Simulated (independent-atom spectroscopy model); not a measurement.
**Electron backscattering and penetration of CaCu₃Sn₄O₁₂**

Material: CaCu₃Sn₄O₁₂, density 6.362 g/cm³ (from a DFT-relaxed cell). Monte Carlo simulation with 6000 electron tracks, free-atom Dirac elastic cross sections and the Joy-Luo stopping power; no straggling, secondaries or channelling.

Beam tilt 0° from the normal.

| beam (keV) | backscatter coefficient | mean exit energy / beam energy | depth holding 99 % of tracks (nm) | median deposition depth (nm) | radius holding 90 % of exits (nm) |
| --- | --- | --- | --- | --- | --- |
| 5 | 0.30 | 0.69 | 150 | 49 | 81 |
| 10 | 0.30 | 0.69 | 470 | 150 | 250 |
| 20 | 0.31 | 0.70 | 1400 | 440 | 830 |

Run: 1.1 s of CPU time on 1 thread of Intel(R) Xeon(R) Processor @ 2.60GHz (shared host), peak memory 0.87 GiB.
